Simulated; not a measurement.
A starting guess for BaNbHO$_{2}$:

```xyz
5
Lattice="4.1921 0.0000 0.0000 0.0000 4.1921 0.0000 0.0000 0.0000 3.9147" Properties=species:S:1:pos:R:3 pbc="T T T"
Ba     2.0960     2.0960     1.9573
Nb     0.0000     0.0000     0.0000
O      2.0960     0.0000     0.0000
O      0.0000     2.0960     0.0000
H      0.0000     0.0000     1.9573
```

Spin-polarised; directions of the starting spins, atom by atom: 0 ↑ 0 0 0.

Task: What pressure does PBEsol in a plane-wave PAW code find here?

Result: -6.4 GPa.

Task: Cell and atoms are relaxed under the start's symmetry. What changes?

Result: The volume shrinks by 4.1 % and the energy changes by -15 meV/atom; space group P4/mmm. Structure at the end of this first relaxation, on a coarse k-mesh:
```xyz
5
Lattice="4.1084 0.0000 0.0000 0.0000 4.1084 0.0000 0.0000 0.0000 3.9078" Properties=species:S:1:pos:R:3 pbc="T T T"
Ba     2.0542     2.0542     1.9539
Nb     0.0000     0.0000     0.0000
O      2.0542     0.0000     0.0000
O      0.0000     2.0542     0.0000
H      0.0000     0.0000     1.9539
```

The start of the workflow was typed in or built on a structure type; neither database checked (COD, Materials Project) lists it. Its standing as an ambient phase is unchecked. The PBEsol relaxation kept the symmetry of its start; its stability against distortions is not shown here. The workflow began spin-polarised and lost its moments. Spin–orbit coupling is left out wherever it is not named.

Potentials: the earlier of the program's two PAW sets. The files were generated under PBE; for other functionals the program regenerates the frozen cores, and for LDA and PBEsol the local potential too.
